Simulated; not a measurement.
How much energy warms a nanoscale cell?

The energy that a pulse needs to warm a small volume, and the thermal time constant, scale with heat capacity per volume.

The yardstick is α-quartz SiO2. A cube of 50 nm edge is warmed by 100 K from 300 K, with the heat capacity held at its 300 K value. All rows have a gap.

Levels of theory: C_V, highest phonon, zero-point energy, vibrational entropy: LDA, harmonic phonons over the whole zone; volume per atom: LDA, relaxed cell.

Working rules: share of the Dulong–Petit value = C_V/24.94; C per volume = C_V/(0.6022 V); energy = C per volume × edge³ × ΔT, with 1 nm³ = 10⁻²¹ cm³.

```
crystal                   C_V at 300 K (J/(K·mol of atoms))  V (Å³/atom)  highest phonon (cm⁻¹)  zero-point energy (meV/atom)  vibrational entropy at 300 K (J/(K·mol of atoms))  share of 3R (%)  C per volume (J/(K·cm³))  energy (fJ)
------------------------  ---------------------------------  -----------  ---------------------  ----------------------------  -------------------------------------------------  ---------------  ------------------------  -----------
6H-ZnS                                                 22.3        18.58                    352                            41                                               28.8               89                     1.993           25
α-quartz SiO2, reference                               14.9        12.23                   1233                           104                                               14.3               60                     2.023           25
CdIn2O4 (spinel)                                       20.2        13.42                    601                            58                                               22.5               81                     2.500           31
SnO2 (Pbcn, oP12)                                      18.6        11.62                    736                            71                                               17.9               75                     2.658           33
4H-ZnO                                                 19.8        11.32                    563                            60                                               22.0               79                     2.905           36
ZnSnO3 (R3c)                                           19.4        10.93                    695                            64                                               20.1               78                     2.947           37
```

Model phases, started by placing the elements on a structure type or from a typed cell, with no claim that they are known: 4H-ZnO. Not checked to be the ambient phase: 6H-ZnS. Known as high-pressure phases, here at zero pressure: SnO2 (Pbcn, oP12). Made under high pressure and metastable at ambient pressure, here at zero pressure: ZnSnO3 (R3c). Spin–orbit coupling is left out unless named.

For CdIn2O4, step by step:

share of 3R: 100 × 20.2/24.94 = 81 %; heat capacity per volume: 20.2/(0.6022 × 13.42) = 2.500 J/(K·cm³); energy: 2.500 × 50³ × 100 × 10⁻⁶ = 31 fJ.

By heat capacity per volume (lowest first): 6H-ZnS (1.993 ± 0.11) ≈ α-quartz SiO2 (2.023 ± 0.11), CdIn2O4 (2.500 ± 0.13) ≈ SnO2 (Pbcn, oP12) (2.658 ± 0.14), 4H-ZnO (2.905 ± 0.16) ≈ ZnSnO3 (2.947 ± 0.16). The ± follows from allowances picked for this note (C_V 2 %, volume per atom 4 %, 3 % for the model), carried to first order and added in quadrature; ≈ joins neighbours closer than their two ± added in quadrature. On this figure 0 of 5 candidates need clearly less energy than the reference.

Share of 3R falls with zero-point energy in these rows (rank correlation −1.00 over 6 rows). The usual reason: stiff, high-frequency modes are frozen out at room temperature. Heat capacity per volume falls with volume per atom in these rows (rank correlation −0.94 over 6 rows). The usual reason: near the classical limit every atom holds 3k_B, so the number of atoms per volume decides.

Constant-volume harmonic values; C_P is higher, by little in stiff crystals and by several percent in soft ones. Where several phases of a formula are at hand, those over 0.1 eV/atom above the lowest were not drawn (by r²SCAN where it compared them, else by the largest value; a layered or molecular lowest phase counts only with a dispersion term); other phases could lie lower still. Rows were sampled with a lean to familiar crystals, related or not, whatever their agreement with measurement; tables with many equal figures were not kept. Limits of the draw: crystals with a gap; no unfamiliar magnets, and cubic perovskites only if shown or known to be stable. As a rule kept out of such tables: 4f compounds, open-shell compounds run without a Hubbard term, cells found unstable in the tests at hand, cells close to a higher symmetry, and runs set to a pressure or over 12 % in volume from the crystal's fullest run.
